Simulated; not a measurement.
BC3:
```
CELL_PARAMETERS angstrom
      5.17115     0.00000     0.00000
     -2.58557     4.47835     0.00000
      0.00000     0.00000    26.00000
ATOMIC_POSITIONS crystal
  C  0.31733 0.15867 0.50000
  C  0.15867 0.31733 0.50000
  C  0.84133 0.15867 0.50000
  C  0.68267 0.84133 0.50000
  C  0.84133 0.68267 0.50000
  C  0.15867 0.84133 0.50000
  B  0.33333 0.66667 0.50000
  B  0.66667 0.33333 0.50000
```
Free-standing layer in the xy plane with vacuum along z and no interaction between images.

Relaxed with PBE. Special points in fractions of this cell's reciprocal vectors: Γ (0.000, 0.000, 0.000); M (0.500, 0.000, 0.000); K (0.333, 0.333, 0.000).

### Question
List the band energies nearest the valence-band maximum at these points for PBE (plane waves, PAW).

### Answer
In eV from the valence-band maximum; about four levels below and three above (degenerate sets whole), none deeper than 8.9 eV; … stands for higher levels left out; points with the same levels are listed once.

```csv
k,below,above
Γ,-0.66 -0.66 0.00 0.00,1.85 3.59 3.59
M,-2.82 -2.30 -1.22 -0.94,0.66 4.53 5.38
K,-2.43 -2.43 -2.33 -2.33,2.45 2.45 …
```

Space group P6/mmm (BC3-type). The layer was typed in or built on a layer type; whether it exists free-standing was not checked. It is flat by the symmetry kept. The cell was relaxed with PBE under the symmetry of its start; its stability against distortions is not shown here.

Potentials: the later of the program's two PAW sets.
